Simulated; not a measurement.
Si:
```
Si
1.0
    0.00000     2.71675     2.71675
    2.71675     0.00000     2.71675
    2.71675     2.71675     0.00000
Si
2
Direct
  0.50000   0.50000   0.50000
  0.75000   0.75000   0.75000
```

Relaxed with PBEsol. Special points in fractions of this cell's reciprocal vectors: Γ (0.000, 0.000, 0.000); X (0.500, 0.000, 0.500); U (0.625, 0.250, 0.625); K (0.375, 0.375, 0.750); L (0.500, 0.500, 0.500); W (0.500, 0.250, 0.750).

Question: List the band energies nearest the valence-band maximum at these points for plane-wave PAW PBEsol.

Answer: In eV from the valence-band maximum; about four levels below and three above (degenerate sets whole), none deeper than 8.9 eV; points with the same levels are listed once.

```csv
k,below,above
Γ,0.00 0.00 0.00,2.52 2.52 2.52
X,-7.83 -7.83 -2.87 -2.87,0.60 0.60 10.04 10.04
U,-8.23 -7.24 -4.35 -2.44,1.10 4.04 7.41
L,-7.01 -1.20 -1.20,1.46 3.28 3.28
W,-7.66 -7.66 -3.90 -3.90,4.18 4.18 4.94 4.94
```

Space group Fd-3m (diamond). The cell was relaxed with PBEsol under the symmetry of its start.

Potentials: the earlier of the program's two PAW sets. The files were generated under PBE; for other functionals the program regenerates the frozen cores, and for LDA and PBEsol the local potential too.
